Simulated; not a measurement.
A run. Input:

Input:
```yaml
crystal:
  lattice:
    - [5.8467112389, 0.0, 0.0]
    - [0.0, 6.7329264506, 0.0]
    - [0.0, 0.0, 5.4740738599]
  atoms:
    - { symbol: Zn, position: [0.5827430425, 0.8749713647, 0.9987967025] }
    - { symbol: Zn, position: [0.4172569575, 0.1250286353, 0.4987967025] }
    - { symbol: Zn, position: [0.9172569575, 0.3749713647, 0.4987967025] }
    - { symbol: Zn, position: [0.0827430425, 0.6250286353, 0.9987967025] }
    - { symbol: Sn, position: [0.5880633635, 0.3750808433, 0.9992357205] }
    - { symbol: Sn, position: [0.4119366365, 0.6249191567, 0.4992357205] }
    - { symbol: Sn, position: [0.9119366365, 0.8750808433, 0.4992357205] }
    - { symbol: Sn, position: [0.0880633635, 0.1249191567, 0.9992357205] }
    - { symbol: N, position: [0.5825142172, 0.3744203425, 0.3782539996] }
    - { symbol: N, position: [0.4174857828, 0.6255796575, 0.8782539996] }
    - { symbol: N, position: [0.9174857828, 0.8744203425, 0.8782539996] }
    - { symbol: N, position: [0.0825142172, 0.1255796575, 0.3782539996] }
    - { symbol: N, position: [0.579979189, 0.8756648853, 0.3737035774] }
    - { symbol: N, position: [0.420020811, 0.1243351147, 0.8737035774] }
    - { symbol: N, position: [0.920020811, 0.3756648853, 0.8737035774] }
    - { symbol: N, position: [0.079979189, 0.6243351147, 0.3737035774] }
kpoints:
  mp_grid: { grid: [5, 4, 5] }
  band_path:
    path:
      - [[0.0, 0.0, 0.0], [0.5, 0.0, 0.0], [0.5, 0.5, 0.0], [0.0, 0.5, 0.0], [0.0, 0.0, 0.0], [0.0, 0.0, 0.5], [0.5, 0.0, 0.5], [0.5, 0.5, 0.5], [0.0, 0.5, 0.5], [0.0, 0.0, 0.5]]  # Γ-X-S-Y-Γ-Z-U-R-T-Z
      - [[0.5, 0.0, 0.0], [0.5, 0.0, 0.5]]  # X-U
      - [[0.0, 0.5, 0.0], [0.0, 0.5, 0.5]]  # Y-T
      - [[0.5, 0.5, 0.0], [0.5, 0.5, 0.5]]  # S-R
      - [VBM, CBM]
    npoints: 5
hamiltonian:
  xc: r2scan
  pseudopotentials: { kind: paw }
scf:
  n_extra_bands: 32
  convergence: { dr2_threshold: 0.0000000001 }
  occupations: { method: fixed }
checkpoint: { write: static.run }
output:
  forces: true
  stress: true
  eigenvalues: true
  cutoff_correction: 700 eV
  dos:
    e_range: [-15.0, 12.0]
    de: 0.05
    nscf_kmesh: { grid: [7, 6, 8] }
    projected: { site_lists: { cell: [N, Sn, Zn] } }
```

Output (shortened):

```
Pseudopotential: Zn, paw, valence charge 12
Pseudopotential: Sn, paw, valence charge 14
Pseudopotential: N, paw, valence charge 5
Functional definition: r2SCAN
Crystal: 16 atoms, lattice volume = 215.490 Å³
Basis set: ecut = 500 eV, 5491 PW (Γ), exchange–correlation on 180×200×160 points (64 copies of the dense FFT grid, shifted against one another)
Bands: 104, of which v1, the nominal top of the filled ones, is band 72 counted from 1 (71 counted from 0)
Symmetry: 4 space group operations
Space group: Pna21 (ITA 33), of the structure as read, at distance tolerance 6.0e-5 Å
k-points: 27 of 100 (time reversal used)
SCF iter   1: F=—  HF=-40537.026955 eV  |F-HF|=—  |Δ(HF+E_count)|=         —  Δρ=1.50e-2  dr2=2.50e-1  dr2_τ=6.13e-1  ethr=1.77e-3  ⟨swp⟩=4.4  Hψ=10838  notcnv=0  defer=794
preconditioner: auto → Resta (q_TF=auto, 2.551 Å⁻¹)
SCF iter   2: F=—  HF=-40537.171292 eV  |F-HF|=—  |Δ(HF+E_count)|=   1.44e-1  Δρ=4.51e-3  dr2=3.03e-2  dr2_τ=1.45e-3  ethr=1.74e-4  ⟨swp⟩=2.0  Hψ=4540  notcnv=0  defer=808
SCF iter   3: F=—  HF=-40537.162410 eV  |F-HF|=—  |Δ(HF+E_count)|=   8.88e-3  Δρ=3.86e-3  dr2=1.65e-2  dr2_τ=3.22e-4  ethr=2.11e-5  ⟨swp⟩=2.0  Hψ=3357  notcnv=0  defer=810
SCF iter   4: F=—  HF=-40537.160674 eV  |F-HF|=—  |Δ(HF+E_count)|=   1.74e-3  Δρ=1.13e-3  dr2=1.59e-3  dr2_τ=4.04e-5  ethr=1.14e-5  ⟨swp⟩=3.0  Hψ=3253  notcnv=0  defer=810
SCF iter   5: F=—  HF=-40537.160616 eV  |F-HF|=—  |Δ(HF+E_count)|=   5.79e-5  Δρ=2.31e-4  dr2=7.40e-5  dr2_τ=4.10e-6  ethr=1.10e-6  ⟨swp⟩=2.5  Hψ=3348  notcnv=0  defer=792
SCF iter   6: F=—  HF=-40537.160635 eV  |F-HF|=—  |Δ(HF+E_count)|=   1.81e-5  Δρ=9.12e-5  dr2=1.96e-5  dr2_τ=2.43e-6  ethr=5.14e-8  ⟨swp⟩=2.0  Hψ=3454  notcnv=0  defer=682
SCF iter   7: F=—  HF=-40537.160633 eV  |F-HF|=—  |Δ(HF+E_count)|=   1.65e-6  Δρ=1.85e-5  dr2=6.62e-7  dr2_τ=2.29e-8  ethr=1.36e-8  ⟨swp⟩=2.0  Hψ=2934  notcnv=0  defer=680
SCF iter   8: F=—  HF=-40537.160487 eV  |F-HF|=—  |Δ(HF+E_count)|=   1.45e-4  Δρ=1.28e-5  dr2=3.98e-7  dr2_τ=2.83e-8  ethr=4.60e-10  ⟨swp⟩=2.0  Hψ=3532  notcnv=0  defer=680
SCF iter  12: F=-40537.160487 eV  HF=-40537.160487 eV  |F-HF|=1.46e-11  |Δ(HF+E_count)|=  1.46e-11  Δρ=8.82e-8  dr2=1.31e-11  dr2_τ=3.62e-13  ethr=1.00e-12  ⟨swp⟩=14.5  Hψ=18741  notcnv=0
SCF 1 converged in 12 iterations: F = -40537.160487 eV  dr2 = 1.31e-11
NSCF: frozen V_eff on 64 k-points
NSCF: frozen V_eff on 64 k-points
NSCF: frozen V_eff on 64 k-points
NSCF: frozen V_eff on 19 k-points
NSCF: frozen V_eff on 7 k-points
NSCF: frozen V_eff on 7 k-points
NSCF: frozen V_eff on 7 k-points
NSCF: frozen V_eff on 7 k-points
NSCF: frozen V_eff on 7 k-points
NSCF: frozen V_eff on 7 k-points
NSCF: frozen V_eff on 70 k-points
NSCF: frozen V_eff on 80 k-points
SCF converged after 12 iterations
Free energy (F): -40537.160487 eV
Harris-Foulkes:  -40537.160487 eV  (|F-HF|=1.46e-11)
Internal energy: -40537.160487 eV  (E = F + TS)
E sigma→0 (E₀):  -40537.160487 eV
Estimated correction to a cutoff of 700 eV: -0.022460 eV
Fermi energy:    9.588441 eV
--- Per-component energies (eV) ---
  E_band       = -80.483282
  E_kinetic    = 2313.675429
  E_local      = -11336.082772  (includes V_loc(G=0)·N_el)
  E_nonlocal   = 2718.325789
  E_hartree    = 5375.475097
  E_xc         = -2461.580943
  E_vxc        = -1295.867271  (∫ρ·V_xc dr)
  E_paw        = -25102.654481  (= ΣΔE_a)
  E_vpaw       = -3307.369546  (= ΣTr[D̂ρ^β])
  E_aug_tail   = -0.000029  (compensation charges beyond the density's cutoff)
  E_vtau       = 75.885153  (kinetic-family band-sum trace: ∫τ·v_τ [+ j·A + Jᵃ·Aᵃ] dr)
  E_ewald      = -12046.292865
  E_core_change = 1.974288  (= ΣΔE_core)
  E_smearing   =  0.000000  (= −TS)
  E_closure    =  0.000000  (closes the sum)
  Σ components = -40537.160487   (vs F -40537.160487, Δ=0.00e0)
  [band-id]    e_kinetic+e_local+e_nonlocal+2·e_hartree+e_vxc+e_vpaw+e_augmentation_tail+e_vtau = -80.483053   (vs E_band -80.483282, Δ=2.29e-4)
--- Forces (eV/Å), atoms counted from 1 ---
  atom   1  Zn    -0.00387869    -0.00021871     0.00017206
  atom   2  Zn     0.00387869     0.00021871     0.00017206
  atom   3  Zn     0.00387869    -0.00021871     0.00017206
  atom   4  Zn    -0.00387869     0.00021871     0.00017206
  atom   5  Sn    -0.00047371     0.00023134     0.00030840
  atom   6  Sn     0.00047371    -0.00023134     0.00030840
  atom   7  Sn     0.00047371     0.00023134     0.00030840
  atom   8  Sn    -0.00047371    -0.00023134     0.00030840
  atom   9  N     -0.00159772    -0.00358783     0.00074043
  atom  10  N      0.00159772     0.00358783     0.00074043
  atom  11  N      0.00159772    -0.00358783     0.00074043
  atom  12  N     -0.00159772     0.00358783     0.00074043
  atom  13  N     -0.00180330     0.00318818    -0.00122652
  atom  14  N      0.00180330    -0.00318818    -0.00122652
  atom  15  N      0.00180330     0.00318818    -0.00122652
  atom  16  N     -0.00180330    -0.00318818    -0.00122652
  max |Σ_I F_I| component: 2.25e-5 eV/Å
--- Stress (GPa, compression-positive) ---
        0.008114       0.000000       0.000000
        0.000000      -0.002682       0.000000
        0.000000       0.000000      -0.002296
  P = ⅓ Tr σ = 0.0010 GPa (0.010 kbar)
--- Band table (eV; the first three rows and the last of 27) ---
  k-point 0: bands = ["-12.1278", "-12.1262", "-12.1177", "-12.1078", "-12.0968", "-12.0121", "-12.0022", "-11.8852", "-11.8847", "-11.8839", "-11.8832", "-11.8654", "-11.8196", "-11.8040", "-11.7913", "-11.7749", "-11.7712", "-11.7467", "-11.7462", …
  k-point 1: bands = ["-12.1268", "-12.1179", "-12.1164", "-12.1076", "-12.0955", "-12.0117", "-11.9975", "-11.8920", "-11.8866", "-11.8840", "-11.8839", "-11.8725", "-11.8111", "-11.8010", "-11.7866", "-11.7773", "-11.7684", "-11.7510", "-11.7482", …
  k-point 2: bands = ["-12.1234", "-12.1197", "-12.1068", "-12.1065", "-12.0762", "-12.0398", "-11.9618", "-11.9209", "-11.8887", "-11.8865", "-11.8822", "-11.8791", "-11.7938", "-11.7917", "-11.7819", "-11.7733", "-11.7653", "-11.7625", "-11.7536", …
  k-point 26: bands = ["-12.1388", "-12.1346", "-12.1171", "-12.1140", "-12.0320", "-12.0178", "-11.9749", "-11.9728", "-11.8889", "-11.8848", "-11.8525", "-11.8499", "-11.8089", "-11.8023", "-11.7918", "-11.7910", "-11.7534", "-11.7529", "-11.7438", …
```

Cost: roughly 17 core-minutes on shared cores.

Space group Pna2_1. The r²SCAN relaxation kept the symmetry of its start. Spin–orbit coupling is left out wherever it is not named.

Potentials: the later of the program's two PAW sets.

The program is a plane-wave DFT code.
